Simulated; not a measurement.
**How the vibrations of Cu change with volume**

All numbers below come from DFT LDA, scalar-relativistic, plane waves, PAW. Plane waves to 420 eV; Γ-centred k mesh 18×18×10; Fermi-Dirac smearing of 0.15 eV. No spin polarisation. Phonons by linear response, acoustic sum rule imposed.

The cell, relaxed at this level:
```cif
data_structure
_symmetry_space_group_name_H-M 'P6_3/mmc'
_symmetry_Int_Tables_number 194
_cell_length_a 2.4851
_cell_length_b 2.4851
_cell_length_c 4.0769
_cell_angle_alpha 90.000
_cell_angle_beta 90.000
_cell_angle_gamma 120.000
_cell_volume 21.80
loop_
_atom_site_label
_atom_site_type_symbol
_atom_site_symmetry_multiplicity
_atom_site_Wyckoff_symbol
_atom_site_fract_x
_atom_site_fract_y
_atom_site_fract_z
_atom_site_occupancy
Cu1 Cu 2 c 0.33333 0.66667 0.25000 1
```

In a metal, frequencies depend on the k mesh and the smearing, soft modes most.

Cells at 0.98 and 1.02 times the equilibrium volume were relaxed in shape and atoms as far as symmetry leaves them free; γ = −d ln ν / d ln V, modes matched by rank.

Problem. Give the optical frequencies at Γ (cm⁻¹) at the three volumes and the mode Grüneisen parameters.

Solution.
```csv
0.98 V,V,1.02 V,γ,degeneracy
119,114,110,1.82,2
284,271,258,2.39,1
```

Problem. What pressures hold the two strained cells, and what bulk modulus follows?

Solution. 3.98 GPa at 0.98 V and -3.53 GPa at 1.02 V, so B = −dP/d ln V ≈ 188 GPa.

This form isn't the element's structure at ambient conditions.

Cost: 6 runs of about 1.9 core-minutes in all, on AMD EPYC 9R45 (Zen 5) (shared hosts).